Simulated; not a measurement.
Computed with an electronic-structure code (plane waves, PAW, 600 eV cutoff): LDA, scalar-relativistic, no spin polarisation, Γ-centred 8×8×8 mesh, 0.05 eV Gaussian smearing; PAW files: the program's generated set soft_2.

The calculation on X2Si, where X is one element, gave:

| Property | Result |
| --- | --- |
| Space group | Fm-3m (No. 225) |
| Conventional cell | a = 7.366 Å, b = 7.366 Å, c = 7.366 Å, α = 90.00°, β = 90.00°, γ = 90.00° |
| Volume | 33.31 Å³/atom |
| Band gap | zero (metallic) |
| Density of states at the Fermi level | 0.87 states/(eV·atom) |
| f electrons (orthogonalised atomic orbitals) | X 0.40 |
| Formation energy from the elements (0 K, uncorrected) | -0.32 eV/atom |
| Bulk modulus (Birch–Murnaghan) | 47 GPa |

Sites: X on 8c, Si on 4a.

Question: Which element is X?
A. Ra
B. Ac
C. Pa
D. Th

Answer: B. X is Ac, so the compound is Ac2Si.

The cell came from substitution into a structure type; whether the compound takes it is for experiment to say.

The equation of state has an unusual shape (B0′ outside 2.8 to 7.5), so B0 is less sure. These numbers lack spin–orbit coupling.

Timing: 5 of the runs behind this (LDA single point; inputs of 3 atoms) took 3.5 to 21 s of wall time each (median 4.7 s), on 4 threads of Arm Neoverse N1. Launch command: `dft run input.yaml --threads 4 --pin off --max-ram 4096MiB --backend cpu --events-out ev --progress --plain --runs-dir out`. The hosts were shared, and the program was a development build.
